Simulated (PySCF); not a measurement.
# Data sheet of HBr2ClGe (SMILES [Cl][GeH]([Br])[Br])

**Molecular properties.** Dipole moment: 1.37 D (M06-2X/def2-TZVP, PySCF) [1]. Dipole moment: 1.22 D (PBE/def2-TZVP, PySCF) [1]. Highest occupied level: -9.98 eV (M06-2X/def2-TZVP, PySCF) [1]. Highest occupied level: -7.45 eV (PBE/def2-TZVP, PySCF) [1]. Mean static polarisability: 79.2 bohr³ (M06-2X/def2-TZVP, PySCF) [1]. Mean static polarisability: 83.1 bohr³ (PBE/def2-TZVP, PySCF) [1]. Orbital gap: 8.98 eV (M06-2X/def2-TZVP, PySCF) [1]. Orbital gap: 4.43 eV (PBE/def2-TZVP, PySCF) [1].

[1] gas phase, geometry B3LYP-D3(BJ)/def2-SVP.

Read each number with its level of theory.
